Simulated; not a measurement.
C:
```
C
1.0
    3.62227     0.00000     0.00000
    0.00000     3.62227     0.00000
    0.00000     0.00000    29.00000
C
6
Direct
  0.00000   0.00000   0.50000
  0.50000   0.50000   0.50000
  0.12981   0.62981   0.52085
  0.87019   0.37019   0.52085
  0.62981   0.87019   0.47915
  0.37019   0.12981   0.47915
```
Free-standing layer in the xy plane with vacuum along z and no interaction between images.

Relaxed with r²SCAN+D4. Special points in fractions of this cell's reciprocal vectors: M (0.500, 0.500, 0.000); Γ (0.000, 0.000, 0.000); X (0.000, 0.500, 0.000).

**Question.** List the band energies nearest the valence-band maximum at these points for plane-wave PAW r²SCAN+D4.

**Answer.** In eV from the valence-band maximum; about four levels below and three above (degenerate sets whole), none deeper than 8.9 eV; … stands for higher levels left out; points with the same levels are listed once.

```tsv
k	below	above
M	-2.16 -2.16 -0.30 -0.30	4.56 4.56 …
Γ	-4.80 -4.80 -2.34 -1.39 -0.06	2.81 2.81 5.89
X	-3.07 -3.07 -0.51 -0.51	3.54 3.54 …
```

Space group P-42_1m (buckled pentagonal (penta-graphene)-type). The layer was typed in or built on a layer type; whether it exists free-standing was not checked. The r²SCAN+D4 relaxation kept the symmetry of its start; whether a distortion lowers the energy is not shown.

Potentials: the later of the program's two PAW sets.
